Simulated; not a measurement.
## ThRh3 in the AuCu3-type structure

Computed with an electronic-structure code (plane waves, PAW, 420 eV cutoff): LDA, scalar-relativistic, no spin polarisation, Γ-centred 8×8×8 mesh, 0.05 eV Gaussian smearing; PAW files: the program's generated set soft_2.

```
Th Rh
1.0
     4.06855    0.00000    0.00000
     0.00000    4.06855    0.00000
     0.00000    0.00000    4.06855
Th Rh
1 3
Direct
  0.00000 0.00000 0.00000
  0.00000 0.50000 0.50000
  0.50000 0.50000 0.00000
  0.50000 0.00000 0.50000
```

The start was a prototype's sites filled with these elements; the Crystallography Open Database holds the compound in this structure.

The run above is the reference. The same cell was run again with other input settings; several of them aren't fit for production, so the rows show the settings' effect and aren't properties of the material.

| keys changed | outcome | ΔE (meV/atom) | P (GPa) | gap on the mesh (eV) | cell moment (μB) | largest force component (eV/Å) | SCF iterations | rough core-seconds | new warnings |
| --- | --- | --- | --- | --- | --- | --- | --- | --- | --- |
| none (reference) | converged | 0.0 | -4.3 | metal | – | 0.000 | – | – | – |
| kpoints.mp_grid.shift: [0.5, 0.5, 0.5]; hamiltonian.hubbard: {"sites": [{"species": "Rh", "l": "d", "u_eff": 4.0}], "double_counting": "amf"}; scf.n_extra_bands: 32 | converged | – | -3.7 | metal | – | 0.000 | 10 | 13 | filled band counts differ across k points |
| hamiltonian.hubbard: {"sites": [{"species": "Rh", "l": "d", "u_eff": 4.0}], "double_counting": "fll"} | converged | – | -2.2 | metal | – | 0.000 | 9 | 16 | filled band counts differ across k points |
| scf.occupations.method: "gaussian" → "fermi_dirac"; scf.occupations.width: 0.05 → 0.001; scf.n_extra_bands: 16 | converged | 0.0 | -4.4 | metal | – | 0.000 | 7 | 9 | – |
| scf.occupations.width: 0.05 → null; scf.occupations.method: "gaussian" → "tetrahedron"; scf.eigensolver.kind: "davidson"; basis.precision: "f64" | converged | -2.5 | -4.3 | metal | – | 0.000 | 7 | 13 | band table not solved further; tetrahedron derivatives may miss energy slope |
| hamiltonian.hubbard: {"sites": [{"species": "Th", "l": "f", "u_eff": 3.0}], "double_counting": "fll"} | converged | – | -1.0 | metal | – | 0.000 | 9 | 15 | filled band counts differ across k points |
| scf.mixing.preconditioner: "resta"; scf.convergence.dr2_threshold: 1e-05; basis.xc_grid: 3 | converged | 0.0 | -4.3 | metal | – | 0.000 | 6 | 9 | force scf threshold loose; stress scf threshold loose |

ΔE is the energy with the smearing extrapolated to zero. It is left out where the change alters the Hamiltonian or the spin treatment. The varied runs start from atomic densities (corrected by the program's trained start where that serves), with the default search for lower states unless a row changes it.

**Question.** What happens with these changes: hamiltonian.hubbard: {"sites": [{"species": "Th", "l": "f", "u_eff": 1.0}], "double_counting": "fll"}?

**Answer.** outcome converged, P (GPa) -3.2, gap on the mesh (eV) metal, largest force component (eV/Å) 0.000, SCF iterations 10, rough core-seconds 16, new warnings filled band counts differ across k points.


Of the reference: Scalar-relativistic only: spin–orbit splittings of the heavy atoms' levels are missing.
